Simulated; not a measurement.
# Ca started on a Cs site in cubic perovskite CsSnI3, 40 atoms, charge +1

All numbers come from an electronic-structure code (PAW, plane waves, no spin–orbit coupling) at the single k point (¼, ¼, ¼) without its symmetry partners. The atoms were relaxed with PBEsol in a fixed cell; other functionals are single points on those atoms unless said otherwise. The valence top and gap of the host come from its small cell on a dense mesh, with the band extrema sought between the mesh points, lined up by the mean potential, PBEsol gap 0.15 eV, HSE06 gap 0.52 eV. The charge correction uses an assumed dielectric constant of 30.

Relaxed structure:

```xyz
40
Lattice="12.3145 0.0000 0.0000 0.0000 12.3145 0.0000 0.0000 0.0000 12.3145" Properties=species:S:1:pos:R:3 pbc="T T T"
Cs   12.1435   12.3094   12.2501
Cs   12.0751    0.0017    6.3955
Cs   12.0521    6.1324   12.0302
Cs   12.0778    6.1441    6.4209
Cs    6.3288   12.3143   12.1000
Cs    6.5238   12.3095    6.5274
Cs    6.4370    6.1535   12.0342
Ca    4.7614    6.1445    4.7216
Sn    3.0324    2.9209    3.0245
Sn    3.1581    3.0988    9.2896
Sn    3.0229    9.3519    3.0193
Sn    3.1521    9.2281    9.2954
Sn    9.3016    3.1155    3.1569
Sn    9.2927    3.0835    9.2893
Sn    9.2963    9.2385    3.1531
Sn    9.2886    9.2197    9.2867
I     3.1132    2.4704    0.0045
I     3.1947    3.8363    6.1218
I     3.1210    9.8708   12.3098
I     3.1925    8.4516    6.1215
I     9.2968    3.1210    0.0658
I     9.3220    2.9606    6.2161
I     9.3116    9.1913    0.0677
I     9.3147    9.3372    6.2165
I     0.0190    2.4707    3.1880
I     0.0692    3.1120    9.2367
I     0.0107    9.8702    3.1975
I     0.0680    9.2029    9.2484
I     6.1370    3.8408    3.1232
I     6.2189    2.9710    9.3681
I     6.1345    8.4503    3.1239
I     6.2163    9.3326    9.3638
I     3.7095   12.3062    3.6501
I     3.0990    0.0009    8.6622
I     2.5776    6.1682    2.5927
I     3.1203    6.1495    9.8831
I     8.6826   12.2968    3.0692
I     9.3495   12.3106    9.3732
I     9.9065    6.1336    3.1290
I     9.2772    6.1542    9.2568
```

Chemical potentials μ are those of reference phases of the elements at zero temperature by the same functional (the usual solids, diamond for C, grey Sn, and the molecules H2, N2, O2, F2, Cl2, Br2 and S8).

| functional | E(defect) − E(host) − Σ nμ + q·E_VBM (eV) | monopole (eV) | alignment (eV) | formation energy at E_F = VBM (eV) | moment (μB) | wall time, shared host |
| --- | --- | --- | --- | --- | --- | --- |
| PBEsol | 0.28 | 0.06 | -0.10 | 0.24 | 0 (no spin) | 20 s on NVIDIA GB200 (relaxation) |
| HSE06 | 0.16 | 0.06 | -0.10 | 0.12 | 0 (no spin) | 30 s on NVIDIA GB200 |

(1) How does the monopole term follow by hand for this cubic cell?

All elements are taken at their own reference at once; growth conditions shift these energies, within the limits that competing phases set.

The ideal cubic host may itself distort, and that gain is in these energies.

One k point and a cell of this size can leave errors of several tenths of an eV in such numbers.

Answers

(1) q²·α·e²/(4πε₀)/(2εL) with the Madelung constant α = 2.837 and e²/4πε₀ = 14.40 eV·Å: 1 × 2.837 × 14.40 / (2 × 30 × 12.314) = 0.06 eV.
